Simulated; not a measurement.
A: hypothetical YbSi$_{2}$ (fluorite), a = 6.431 Å, b = 6.431 Å, c = 6.431 Å, α = 90.00°, β = 90.00°, γ = 90.00°
B: NiSi2 (fluorite type, space group Fm-3m), a = 5.387 Å, b = 5.387 Å, c = 5.387 Å, α = 90.00°, β = 90.00°, γ = 90.00°
C: Pt (fcc, Cu type), a = b = c = 3.940 Å, α = β = γ = 90.00°

Scan: energy against volume (even scaling of the relaxed cell, symmetry kept). One method and one kind of scan serve all of them; meshes and ranges differ. All were relaxed with their symmetry unable to fall. NiSi2 is run without spin polarisation. Pt is run without spin polarisation. Spin-orbit coupling is left out. YbSi2 is run without spin polarisation. YbSi2 was placed on the fluorite prototype; in this space group it isn't among the measured cells at hand, so it is a hypothetical phase, unless it forms under other conditions. The filling of the f shell was not checked against other fillings, so treat energies with care. (This holds for the magnetic or f-shell members.)

Order them by bulk modulus (fitted) (lowest first) at the level r2SCAN (plane waves to 500 eV, PAW, scalar-relativistic).

A (53.5 GPa), B (163 GPa), C (271 GPa)

(Under strain, the slope of the energy per volume gives the stress and its curvature an elastic modulus.)
